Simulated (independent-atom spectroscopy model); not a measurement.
## X-ray reflectivity of CdTe / Be / GaAs

Model calculation of the specular X-ray reflectivity by Parratt recursion with Névot-Croce roughness and Henke factors; no beam divergence or background; θ is the grazing angle of incidence, not 2θ. Photon energy 6930.3 eV; layers from the top.

| layer | density (g/cm³) | thickness (nm) | roughness of its top (nm) |
| --- | --- | --- | --- |
| CdTe | 5.63 | 14.4 | 0.52 |
| Be | 1.66 | 3.81 | 0.17 |
| GaAs | 5.32 | substrate | 0.47 |

```tsv
θ (°)	log₁₀ R
0.1	-0.04
0.15	-0.06
0.2	-0.09
0.25	-0.12
0.3	-0.20
0.35	-0.70
0.4	-0.49
0.45	-0.88
0.5	-1.92
0.55	-2.07
0.6	-1.49
0.65	-1.48
0.7	-1.78
0.75	-2.53
0.8	-3.65
0.85	-2.47
0.9	-2.26
0.95	-2.36
1	-2.73
1.05	-3.51
1.1	-4.10
1.15	-3.38
1.2	-3.24
1.25	-3.33
1.3	-3.50
1.35	-3.59
1.4	-3.69
1.45	-3.98
1.5	-4.81
1.55	-4.52
1.6	-3.85
1.65	-3.62
1.7	-3.63
1.75	-3.88
1.8	-4.45
1.85	-4.74
1.9	-4.15
1.95	-3.90
2	-3.88
2.05	-4.06
2.1	-4.47
2.15	-5.01
2.2	-4.77
2.25	-4.47
2.3	-4.40
2.35	-4.51
2.4	-4.81
2.45	-5.36
2.5	-6.18
2.55	-5.68
2.6	-5.30
2.65	-5.15
2.7	-5.11
2.75	-5.18
2.8	-5.38
2.85	-5.71
2.9	-5.80
2.95	-5.49
3	-5.25
3.05	-5.15
```

The reflectivity stays below one half from 0.35° on. Away from its ends the grid shows 9 minima deeper than 0.02 in log₁₀ R, and log₁₀ R is -5.2 at 3.05°.
